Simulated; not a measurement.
Values for one crystal, relaxed and computed with PBEsol (plane waves, PAW); other levels are named.

```yaml
volume_per_atom: 20.63 Å³
band_gap: 0.25 eV (indirect)
smallest_direct_gap_on_the_standard_path: 0.52 eV
conduction_band_minimum: at M
Hole effective mass with spin–orbit coupling: 0.16, 0.16, 0.24 mₑ (principal values)
Bulk modulus (Birch–Murnaghan fit): 87.4 GPa
debye_temperature_from_the_elastic_constants: 521 K
```

Task: Pick the material that matches.
(A) GaAs, zinc blende
(B) Si3Ge, P-4m2 (Si on 2g, Si on 1a, Ge on 1c)
(C) MgS, rock salt
(D) FeBiO3, Amm2 (Bi on 2b, Fe on 2a, O on 2b, O on 4d)

Result: B, Si3Ge, P-4m2 (Si on 2g, Si on 1a, Ge on 1c)

The start of the workflow was typed in or built on a structure type; neither database checked (COD, Materials Project) lists it. Whether it is the stable phase at ambient conditions was not checked. The cell was relaxed with PBEsol under the symmetry of its start; of distortions, only those at the zone centre were tested. Scalar-relativistic: spin–orbit coupling is off unless named, which matters more the heavier the elements.

Potentials: the earlier of the program's two PAW sets. The files were generated under PBE; for other functionals the program regenerates the frozen cores, and for LDA and PBEsol the local potential too.
